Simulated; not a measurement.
LiFeF6, in the lowest among the structures calculated here: P4₂nm (No. 102), tP16; a = b = 4.666 Å, c = 8.409 Å, α = β = γ = 90.00°; Li 2a (0.000, 0.000, 0.016); Fe 2a (0.000, 0.000, 0.663); F 4c (0.265, 0.265, 0.662); F 4c (0.319, 0.319, 0.315); F 4c (0.310, 0.310, 0.018). Calculation: r2SCAN (plane waves to 500 eV, PAW, scalar-relativistic). Element references, the lowest calculated here: Fe (Im-3m, ferromagnetic), Li (Fm-3m, not the ambient form), F (R-3m, a generated molecular cell); gases are represented by their molecular solids.

Total energies (eV/atom, σ → 0; comparable only within this code, potentials and settings):

```
phase           E (eV/atom)
--------------  -----------
LiFeF6 (P4₂nm)    -1193.831
Fe (Im-3m)        -4485.892
Li (Fm-3m)         -205.137
F (R-3m)           -806.898
LiF (Fm-3m)        -509.166
```

### Question
What is the formation energy of this P4₂nm form of LiFeF6 from the elements?

### Answer
E_f = -1193.831 − [1 × (-205.137) + 1 × (-4485.892) + 6 × (-806.898)] / 8 = -2.28 eV/atom (-18.2 eV per formula unit).

Static energies, no anion corrections, no zero-point energy. Values are rounded to 0.01 eV/atom. Spin state reached: ferromagnetic (net 0.37 μB/atom); other spin orders were not run from this start. No Hubbard U is applied.
